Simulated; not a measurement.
CdI₂ (CdI2 type)

```
CdI2
1.0
    4.24651     0.00000     0.00000
   -2.12326     3.67759     0.00000
    0.00000     0.00000     6.89622
Cd I
1 2
Direct
  0.00000   0.00000   0.00000
  0.33333   0.66667   0.24938
  0.66667   0.33333   0.75062
```

In this cell atom 2 (I, nearest neighbour Cd at 2.995 Å; its periodic images, 4.2 Å or more away, move with it) is moved by s along Cartesian [110], unit vector (0.707, 0.707, 0.000); all other atoms and the cell stay fixed.

The numbers are results of r2SCAN+rVV10 (plane waves to 500 eV, PAW, scalar-relativistic), not measurements. k mesh 7×7×4 (Γ-centred), Fermi-Dirac smearing 0.05 eV. Energies are smeared free energies. CdI2 was relaxed with its symmetry unable to fall. Spin-orbit coupling is left out, though I is heavy. ΔE is measured from the undisplaced structure.

Problem. Give the computed ΔE (meV/cell) at s (Å) = -0.720, -0.540, 0.360, 0.540, 0.720.

Solution. 
| s (Å) | ΔE (meV/cell) |
|---|---|
| -0.720 | 277 |
| -0.540 | 160 |
| 0.360 | 106 |
| 0.540 | 276 |
| 0.720 | 572 |

(A displaced cell: forces are minus the slopes of the energy, force constants its curvatures, and phonons follow from these.)
